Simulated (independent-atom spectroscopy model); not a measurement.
# Cs₂IrCl₆: ion backscattering

Material: Cs₂IrCl₆, density 4.081 g/cm³ (from a DFT-relaxed cell). Simulated ion backscattering from a thin film (Rutherford cross sections with L'Ecuyer screening, mean atomic weights, no energy loss or resonances); ideal resolution, and atoms about as light as the ion give no peak.

Input settings:

```yaml
task: "rbs"
elements: ["Cs", "Ir", "Cl"]
counts: [2, 1, 6]
density: 4.081   # g/cm^3
ion: "He"
ion_energy: 2.0   # MeV
scattering_angle: 160   # deg
```

Conditions: 2 MeV ⁴He ions, scattering angle 160°.

```
energy (keV)  assignment  relative intensity  kinematic factor  cross section (b/sr)
        1288          Cl                28.3            0.6441                 0.388
        1779          Cs               100.0            0.8897                  4.12
        1845          Ir                97.5            0.9224                  8.03
```

Task: How do the shares of the listed intensity compare with the atomic fractions?

Result: Cs: 44.3 % of the intensity, 22.2 % of the atoms; Ir: 43.2 % of the intensity, 11.1 % of the atoms; Cl: 12.5 % of the intensity, 66.7 % of the atoms. The Rutherford cross section grows roughly as Z².
